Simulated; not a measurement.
## Fields on a plane of hypothetical WSi2 (space group Fddd)

```xyz
6
Lattice="0.0000 3.9741 4.4866 2.2955 0.0000 4.4866 2.2955 3.9741 0.0000" Properties=species:S:1:pos:R:3 pbc="T T T"
Si     2.2955     5.2737     4.4866
Si     2.2955     2.6744     4.4866
Si     3.4433     4.6614     6.7299
Si     3.4433     7.2608     6.7299
W      0.0000     0.0000     0.0000
W      1.1478     1.9870     2.2433
```

The slice is a (001) plane (indices of the conventional cell) through the point (0.913, 0.587, 0.913) (fractional), spanned by u = [1 -1 0] and v = [-1 1 2] in vectors of this cell: u (4.59 Å) and v (7.95 Å, at 90° to u). It covers one period; positions are fractions (u, v).

Atoms on it: Si at (0.01, 0.34); Si at (0.51, 0.84); Si at (0.00, 0.00); Si at (0.50, 0.50); W at (0.00, 0.67); W at (0.50, 0.17).

Method: PBE (plane waves to 420 eV, PAW, scalar-relativistic). k mesh 13×13×13. These are valence fields of a PAW run, semicore shells included where kept as valence: close to a nucleus they are smooth pseudo fields. Spin-orbit coupling is left out, though W is heavy. WSi2 is run without spin polarisation. WSi2 was placed on the given prototype; in this space group it isn't among the measured cells at hand, so it is a hypothetical phase, unless it forms under other conditions; the measured ambient cells at hand have space group No. 139. WSi2 was relaxed with its symmetry unable to fall.

| v \ u | 0.00 | 0.11 | 0.22 | 0.33 | 0.44 | 0.56 | 0.67 | 0.78 | 0.89 |
|---|---|---|---|---|---|---|---|---|---|
| 0.94 | -0.5 | -0.4 | -0.5 | -0.5 | -0.4 | -0.3 | -0.4 | -0.5 | -0.4 |
| 0.84 | -0.4 | -0.5 | -0.5 | -0.4 | -0.9 | -1.0 | -0.4 | -0.5 | -0.5 |
| 0.75 | 0.5 | 0.2 | -0.3 | -0.4 | -0.4 | -0.4 | -0.4 | -0.4 | 0.2 |
| 0.66 | 0.6 | 0.7 | -0.2 | -0.5 | -0.5 | -0.5 | -0.5 | -0.2 | 0.7 |
| 0.56 | 0.2 | -0.1 | -0.4 | -0.3 | -0.5 | -0.5 | -0.4 | -0.4 | -0.1 |
| 0.47 | -0.4 | -0.4 | -0.5 | -0.4 | -0.8 | -0.8 | -0.4 | -0.5 | -0.5 |
| 0.38 | -0.8 | -0.5 | -0.4 | -0.5 | -0.4 | -0.4 | -0.5 | -0.5 | -0.5 |
| 0.28 | -0.7 | -0.4 | -0.4 | -0.4 | 0.0 | 0.0 | -0.4 | -0.4 | -0.4 |
| 0.19 | -0.5 | -0.5 | -0.5 | 0.2 | 0.7 | 0.7 | 0.3 | -0.4 | -0.5 |
| 0.09 | -0.4 | -0.4 | -0.4 | -0.1 | 0.5 | 0.5 | -0.1 | -0.4 | -0.4 |
| 0.00 | -1.3 | -0.6 | -0.4 | -0.5 | -0.4 | -0.4 | -0.5 | -0.4 | -0.5 |

Values: log₁₀ of the valence density in e/Å³. The scale is logarithmic, as a density can span decades between atoms and voids.

```
|xxxxxxxx3388997744334466888833xxxxxx|
|xxxxxxxx558866xxxxxxxxxx447755xxxxxx|
|xxxxxx447766xxxxxxxxxxxxxx557744xxxx|
|xx2255889955xxxxxxxxxxxxxx2288885522|
|666688999944xxxxxxxxxxxxxxxx88998877|
|113355888844xxxxxxxxxxxxxxxx88886633|
|xxxx00337755xxxxxxxxxxxxxx33664400xx|
|xxxxxxxx336633xxxxxxxxxxxx664400xxxx|
|xxxxxxxx00667744xxxxxx33776600xxxxxx|
|xxxxxxxx0066999977667788997700xxxxxx|
|xxxxxxxx0066999988778899997700xxxxxx|
|xxxxxxxx0066885522xx2255887700xxxxxx|
|xxxxxxxx226644xxxxxxxxxx446633xxxxxx|
|xxxxxx116655xxxxxxxxxxxxxx556622xxxx|
|000044778833xxxxxxxxxxxxxx3388774411|
|666688998822xxxxxxxxxxxxxx2288998866|
|334466888833xxxxxxxxxxxxxx3388997744|
|xxxxxx447755xxxxxxxxxxxxxx558866xxxx|
|xxxxxxxx557744xxxxxxxxxx447766xxxxxx|
|xxxxxxxx2288885522xx2255889955xxxxxx|
|xxxxxxxxxx88998877666688999944xxxxxx|
|xxxxxxxxxx88886633113355888844xxxxxx|
|xxxxxxxx33664400xxxxxx00337755xxxxxx|
|xxxxxxxx664400xxxxxxxxxxxx336633xxxx|
|xxxx33776600xxxxxxxxxxxxxx00667744xx|
|667788997700xxxxxxxxxxxxxx0066999977|
|778899997700xxxxxxxxxxxxxx0066999988|
|xx2255887700xxxxxxxxxxxxxx0066885522|
|xxxxxx446633xxxxxxxxxxxxxx226644xxxx|
|xxxxxxxx556622xxxxxxxxxx116655xxxxxx|
|xxxxxxxx3388774411000044778833xxxxxx|
|xxxxxxxx2288998866666688998822xxxxxx|
```
Scale: ten equal steps from 2.00 (start of '0') to 10.36 (end of '9'), in the order '0123456789'. Values: electrostatic potential energy of an electron, from the cell's mean, in eV. The map has 18 points along u (two characters each, u = 0 at the left) and 32 along v (v = 0 in the bottom row). Points within 1 Å of a nucleus are blanked (x), as the pseudised field means little there. Values under 2 eV are set to 2. The zero, the cell's mean, hangs on the PAW cores.

The density on the Si–Si line (2.60 Å) at its midpoint is 0.34 e/Å³ and the ELF at that point comes out as 0.6. ELF maximum in the middle third of the Si–Si line: 0.65, 1.0 Å from Si.
